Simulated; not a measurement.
A relaxed structure of ZnCu₂SnSe₄. Space group I-42m (No. 121), AFLOW prototype A2BC4D_tI16_121_d_a_i_b (H2_6, as in FeCu2SnS4). Calculation: PBE (plane waves to 420 eV, PAW, scalar-relativistic).

```xyz
8
Lattice="-2.8823 2.8823 5.7616 2.8823 -2.8823 5.7616 2.8823 2.8823 -5.7616" Properties=species:S:1:pos:R:3 pbc="T T T"
Cu     2.8823     0.0000     2.8808
Cu     0.0000     2.8823     2.8808
Zn     0.0000     0.0000     0.0000
Se     1.4959    -1.4959     7.3212
Se     1.3864     1.3864    -1.5596
Se     1.4959     1.4959     4.2019
Se    -1.4959     1.4959     7.3212
Sn     0.0000     0.0000     5.7616
```

| Property | Result |
|---|---|
| Volume per atom | 23.93 Å³ |
| Shortest distances | Cu–Se 2.43 Å; Se–Zn 2.51 Å; Se–Sn 2.63 Å |
| k-mesh | 12×12×12 |

No spin polarisation in the result.

The run could not lose the symmetry of its start.

The first start was generated by placing the elements on the sites of a structure type. A measured structure of ZnCu2SnSe4 has the same space group, I-42m (No. 121); the sites were not compared with it. Another known form has space group No. 82.
